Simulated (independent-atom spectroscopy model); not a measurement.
Calculated: angle-resolved photoelectron peak ratio of a uniform film on a substrate, with effective attenuation lengths from TPP-2M inelastic mean free paths (nominal band gaps) corrected for elastic scattering by the single-scattering albedo, Dirac-Hartree-Slater cross sections, magic-angle geometry in the dipole approximation. Angles are from the surface normal. Film ZrN (6.84 g/cm³) on MgO (3.58 g/cm³), photon energy 5414.7 eV, peaks Zr 2p3/2 (film) and Mg 1s (substrate).

Attenuation lengths: 4.04 nm for the film peak in the film, 5.06 nm for the substrate peak in the film and 7.19 nm in the substrate.

Problem. The model is R = R∞·[1 − exp(−d/(L_f cos θ))]/exp(−d/(L_s cos θ)), with L_f and L_s the lengths of the film and substrate peaks in the film, and R∞ = 1.942 the ratio of the two bulk signals. How thick is the film?

```
emission angle (°)  film/substrate ratio
                 0                  4.17
                10                  4.27
                20                  4.59
                30                  5.24
                40                  6.46
                45                  7.46
                50                  8.95
                55                  11.3
```

Solution. d = 5.4 nm. At normal emission 1 − exp(−d/L_f) = 0.737 and exp(−d/L_s) = 0.344, which gives R ≈ 4.17.
